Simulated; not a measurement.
BP in space group Pm-3n (No. 223; B on 6c, P on 6d) at seven volumes, r²SCAN (plane waves, PAW), scaled uniformly. One row is withheld.

| V (Å³/atom) | P (GPa) | gap on the k-mesh (eV) |
|---|---|---|
| 13.147 | ? | ? |
| 13.581 | 8.85 | 0.54 |
| 14.014 | 4.11 | 0.60 |
| 14.447 | 0.00 | 0.65 |
| 14.881 | -3.56 | 0.70 |
| 15.314 | -6.65 | 0.75 |
| 15.748 | -9.33 | 0.79 |

Q: Fit the shown pressures and predict the withheld one.

A: P = (3/2)B₀(x^(7/2) − x^(5/2))[1 + (3/4)(B′ − 4)(x − 1)] with x = (V₀/V)^(2/3). Least squares on the six rows gives V₀ = 14.447 Å³/atom, B₀ = 127 GPa, B′ = 3.77. At V = 13.147, x = 1.0649 and P = 14.30 GPa. The run itself gave 14.32 GPa.

Q: Do the same for the gap.

A: A parabola in y = ln(V/V₀) gives E_g = 0.65 + (1.7)y + (-1)y² eV; at y = -0.0943 that is 0.48 eV. The run gave 0.47 eV.

The start of the workflow was typed in or built on a structure type; neither database checked (COD, Materials Project) lists it. It is not the phase usual at ambient conditions (space group No. 216). The r²SCAN relaxation kept the symmetry of its start; its stability against distortions is not shown here.

Potentials: the later of the program's two PAW sets.
